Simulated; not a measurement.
ZrSe$_{2}$ (CdI2 type, P-3m1), plane-wave PAW r²SCAN, all energies at zero smearing, with the estimated change up to a 700 eV cutoff added, with one set of potentials and settings (totals compare only within such a set). Cell of 3 atoms (1 Zr, 2 Se): -15156.022 eV.

| element | reference phase | E (eV/atom) |
|---|---|---|
| Zr | P6_3/mmc, 2 atoms in the cell | -4195.0260 |
| Se | P3_121, 3 atoms in the cell | -5478.1269 |

Formation energy per atom, worked out: (-15156.022 − 1×(-4195.0260) − 2×(-5478.1269))/3 = -1.581 eV/atom (-153 kJ per mol of atoms), at 0 K, without zero-point energy or fitted corrections.

Symmetry was held in the r²SCAN relaxation. The run is not spin-polarised. A crystal of weakly bound layers computed without a dispersion correction: the cell and the soft elastic constants depend strongly on that. The references are the lowest solids computed at this level, not always the standard phases.

Potentials: the later of the program's two PAW sets.
